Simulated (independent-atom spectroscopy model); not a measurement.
X-ray reflectivity of Ta / NiO / AlAs / TiSi₂ / GaN

Calculated: specular X-ray reflectivity by Parratt recursion with Névot-Croce roughness and Henke factors; no beam divergence or background; θ is the grazing angle of incidence, not 2θ. Photon energy 8047.8 eV; layers from the top.

| layer | density (g/cm³) | thickness (nm) | roughness of its top (nm) |
| --- | --- | --- | --- |
| Ta | 15.07 | 33.6 | 0.45 |
| NiO | 5.82 | 54.2 | 0.65 |
| AlAs | 3.62 | 10.9 | 0.74 |
| TiSi₂ | 3.84 | 11.3 | 0.33 |
| GaN | 6.15 | substrate | 0.16 |

(θ (°), log₁₀ R): (0.060, -0.01), (0.070, -0.01), (0.080, -0.01), (0.090, -0.01), (0.100, -0.02), (0.110, -0.02), (0.120, -0.02), (0.130, -0.02), (0.140, -0.02), (0.150, -0.02), (0.160, -0.03), (0.170, -0.03), (0.180, -0.03), (0.190, -0.03), (0.200, -0.03), (0.210, -0.03), (0.220, -0.04), (0.230, -0.04), (0.240, -0.04), (0.250, -0.04), (0.260, -0.05), (0.270, -0.05), (0.280, -0.05), (0.290, -0.05), (0.300, -0.06), (0.310, -0.06), (0.320, -0.06), (0.330, -0.07), (0.340, -0.07), (0.350, -0.07), (0.360, -0.08), (0.370, -0.08), (0.380, -0.09), (0.390, -0.10), (0.400, -0.10), (0.410, -0.11), (0.420, -0.12), (0.430, -0.13), (0.440, -0.15), (0.450, -0.17)

Away from its ends the grid shows no minima deeper than 0.02 in log₁₀ R, and log₁₀ R is -0.2 at 0.45°.
